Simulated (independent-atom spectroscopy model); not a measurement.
Calculated: specular X-ray reflectivity by Parratt recursion with Névot-Croce roughness and Henke factors; no beam divergence or background; θ is the grazing angle of incidence, not 2θ. Photon energy 8047.8 eV (λ = 1.5406 Å).

Question: A film of Be lies on GaN (density 6.15 g/cm³, roughness 0.29 nm). What thickness, density and surface roughness give this curve?

```
θ (°)  log₁₀ R
  0.1     0.00
 0.15     0.00
  0.2     0.00
 0.25    -0.02
  0.3    -0.05
 0.35    -0.49
  0.4    -1.11
 0.45    -1.71
  0.5    -2.24
 0.55    -2.21
  0.6    -2.14
 0.65    -2.24
  0.7    -2.52
 0.75    -3.02
  0.8    -3.39
 0.85    -3.11
  0.9    -2.95
 0.95    -3.00
    1    -3.24
 1.05    -3.73
  1.1    -4.09
 1.15    -3.73
  1.2    -3.52
 1.25    -3.53
  1.3    -3.75
 1.35    -4.22
  1.4    -4.66
 1.45    -4.24
  1.5    -3.98
 1.55    -3.96
  1.6    -4.15
 1.65    -4.61
  1.7    -5.15
 1.75    -4.69
  1.8    -4.38
 1.85    -4.33
  1.9    -4.49
 1.95    -4.93
    2    -5.61
 2.05    -5.11
  2.1    -4.74
 2.15    -4.65
  2.2    -4.79
 2.25    -5.20
  2.3    -6.03
 2.35    -5.53
  2.4    -5.08
 2.45    -4.95
  2.5    -5.06
 2.55    -5.44
  2.6    -6.38
 2.65    -5.95
  2.7    -5.40
 2.75    -5.24
  2.8    -5.32
 2.85    -5.66
  2.9    -6.61
 2.95    -6.40
    3    -5.72
 3.05    -5.51
```

Answer: The curve was made with thickness 14.4 nm, density 1.84 g/cm³ and roughness 0.11 nm. In a fit the fringe spacing fixes the thickness, the fringe contrast the density (the film is lighter than the substrate, whose critical angle can dominate), and the decay at high angle the roughness. Three successive clear minima on this grid, from 2.3° to 2.9°, give λ/(2Δsin θ) ≈ 15 nm without a refraction correction.
